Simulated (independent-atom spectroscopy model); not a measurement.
Ca₅Zn₃: microprobe k-ratios

Material: Ca₅Zn₃, density 2.791 g/cm³ (from a DFT-relaxed cell). k-ratios are calculated against notional pure-element standards by Monte Carlo with 8000 tracks; absorption is included, secondary fluorescence is not, and H to Be give no line.

Beam 15 keV at normal incidence, take-off angle 52.5°.

```csv
line,mass share (%),k-ratio,k / mass fraction,escaping fraction,mean depth (nm)
Ca Kα,50.5,0.518,1.02,0.94,540
Zn Kα,49.5,0.457,0.92,0.99,350
```

Run: 0.49 s of CPU time on 1 thread of Intel(R) Xeon(R) Processor @ 2.60GHz (shared host), peak memory 0.87 GiB. The time includes the standards where they had not yet been cached.
